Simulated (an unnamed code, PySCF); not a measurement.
Task: Name substances whose values fall in all of these windows: mean static polarisability 63 to 85 bohr³ (PBE/def2-TZVPD, PySCF); atomisation energy De 170 to 240 kJ/mol (CCSD(T)/CBS(def2-TZVPPD,def2-QZVPPD), the unnamed code); orbital gap 1.8 to 2.5 eV (PBE/def2-TZVPD, PySCF).

Result: One answer among several that fit: 

```json
[
 {"substance": "Au2 (SMILES [Au][Au])", "mean static polarisability": "72.4 bohr³", "atomisation energy De": "206.6 kJ/mol", "orbital gap": "2.04 eV", "conditions": "gas phase, geometry B3LYP-D3(BJ)/def2-TZVPD; geometry B3LYP-D3(BJ)/def2-TZVP (unnamed code). Frozen core, no spin-orbit coupling"}
]
```

Stability and synthesis are not judged here.
